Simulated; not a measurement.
## GaP: a vibration from a frozen displacement

All numbers below come from DFT PBE, scalar-relativistic, plane waves, PAW. Cutoff 420 eV, Γ-centred 9×9×4 k-points, Gaussian smearing of 0.05 eV. No spin polarisation. Energies are free energies at this smearing, counted from the undisturbed cell; pressure is positive in compression.

The undisturbed cell (as given, not relaxed at this level; it stands at 2.5 GPa; this wurtzite form isn't the usual structure):

```yaml
crystal:
  lattice:
    - [3.84172, 0.00000, 0.00000]
    - [-1.92086, 3.32703, 0.00000]
    - [0.00000, 0.00000, 6.33293]
  atoms:
    - { symbol: Ga, position: [0.66667, 0.33333, 0.50005] }
    - { symbol: Ga, position: [0.33333, 0.66667, 0.00005] }
    - { symbol: P, position: [0.66667, 0.33333, 0.87395] }
    - { symbol: P, position: [0.33333, 0.66667, 0.37395] }
```

Every Ga atom is moved by x along the Cartesian unit vector (0.000, 0.000, 1.000); the cell and all other atoms stay fixed. The cell's volume is 80.94 Å³; the moved atoms weigh 139.446 u together and the others 61.948 u.

```csv
x (Å),ΔE (meV/cell),total force on the moved atoms along the move (eV/Å),pressure (GPa)
-0.1000,88.89,1.6636,2.9355
-0.0750,51.64,1.3096,2.7758
-0.0500,23.74,0.9160,2.6466
0.0000,0.00,0.0058,2.4968
0.0250,6.25,-0.5134,2.4849
0.0750,60.51,-1.6878,2.6108
0.1000,110.84,-2.3468,2.7588
```

**Question.** What frequency belongs to this motion?

**Answer.** The force constant is k = −dF/dx = 19.913 eV/Å², from the parabola through x = -0.0500, 0 and 0.0250. In every cell the moved atoms swing against the rest, so the mass is μ = m₁m₂/(m₁ + m₂) = 42.893 u, and ν̃ = 521.5 cm⁻¹ × √(|k|/μ) = 355 cm⁻¹, at this cell's pressure of 2.5 GPa. To first order in x, and within 1 %, the force on every atom lies along the move and, within each of the two groups, in proportion to the atom's mass, so this is itself a mode at the zone centre of this cell, taken without macroscopic field (the transverse frequency in a polar insulator).

**Question.** How far does the harmonic law reach?

**Answer.** At x = -0.100 Å, kx²/2 = 99.57 meV against the computed 88.89 meV (-10.7 %): the well softens in this direction at large amplitude.

Cost: 7 of the runs behind this (PBE single point; inputs of 4 atoms) took 5.7 to 8.6 s of wall time each (median 5.8 s), on one thread (processor not recorded). Launch command: `dft run input.yaml --threads 1 --pin off --max-ram 1228MiB --backend cpu --events-out ev --progress --plain --runs-dir out`. The program was a development build.
